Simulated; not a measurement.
MgO:
```xyz
2
Lattice="0.0000 2.1071 2.1071 2.1071 0.0000 2.1071 2.1071 2.1071 0.0000" Properties=species:S:1:pos:R:3 pbc="T T T"
O      0.0000     0.0000     0.0000
Mg     2.1071     2.1071     2.1071
```

x, y and z are the axes in which the lattice vectors are written.

Question: Give the high-frequency dielectric tensor and the Born effective charge tensors of the independent atoms from DFPT, DFT-PBEsol with PAW potentials.

Answer: 
ε∞:
```
3.25  0.00  0.00
0.00  3.25  0.00
0.00  0.00  3.25
```
Z* of atom 1 (O), rows: field, columns: displacement, in e:
```
-1.98   0.00   0.00
 0.00  -1.98   0.00
 0.00   0.00  -1.98
```
Z* of atom 2 (Mg), rows: field, columns: displacement, in e:
```
1.98  0.00  0.00
0.00  1.98  0.00
0.00  0.00  1.98
```

Space group Fm-3m (rock salt). The cell was relaxed with PBEsol under the symmetry of its start.

Potentials: the later of the program's two PAW sets.
